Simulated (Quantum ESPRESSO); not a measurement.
```xyz
18
Lattice="4.4610 0.0000 0.0000 -2.2305 3.8633 0.0000 0.0000 0.0000 9.9120" Properties=species:S:1:pos:R:3 pbc="T T T"
B      2.0770     0.0000     3.3040
B     -1.0385     1.7987     6.6080
B      1.1920     2.0646     0.0000
P      2.0735     0.0000     8.2600
P     -1.0368     1.7957     1.6520
P      1.1937     2.0676     4.9560
O      2.9474     0.5236     7.1256
O      2.5338     2.2908     0.5176
O      1.2102     1.0490     3.8216
O     -1.0203     2.8143     2.7864
O      0.7169     3.3397     9.3943
O      0.3033     1.5726     6.0904
O      0.3536     1.5662     1.0885
O      0.6973     3.3864     4.3925
O     -1.0509     2.7740     7.6965
O      1.1796     1.0893     8.8235
O      2.5841     2.2971     5.5195
O      2.9278     0.4769     2.2155
```
The geometry is a computed Materials Project entry, not a measured one. It is BPO4 in P3₁21; whether this form has been observed was not checked. Stability against distortions was not tested. Forces on the atoms reach 0.75 eV/Å at this level.

A lattice sum over point charges, one formal value an element (B +3, P +5, O -2), with no Sternheimer factor, costs far less than a self-consistent run. Taken along the main axis of each site's self-consistent tensor, it gives:

| site | V along that axis, point charges (a.u.) |
|---|---|
| P (atoms 4, 5, 6) | -0.026 |
| O1 (atoms 7, 8, 9, 10, 11, 12) | 0.496 |
| O2 (atoms 13, 14, 15, 16, 17, 18) | 0.507 |

Problem. How do the values of a PBE PAW density (pw.x of a modified build of Quantum ESPRESSO, JTH datasets) with the all-electron reconstruction of Petrilli and co-workers compare?

Solution. 
```tsv
site	Vzz, PAW (a.u.)	PAW over point charges
P	0.156	-5.9
O1	1.307	2.6
O2	1.317	2.6
```
Along that axis the sign differs on P.  Cores are frozen. Against all-electron runs on small test molecules, this scheme's |Vzz| missed by −2 to +6 % on O. P had no test against all-electron runs.
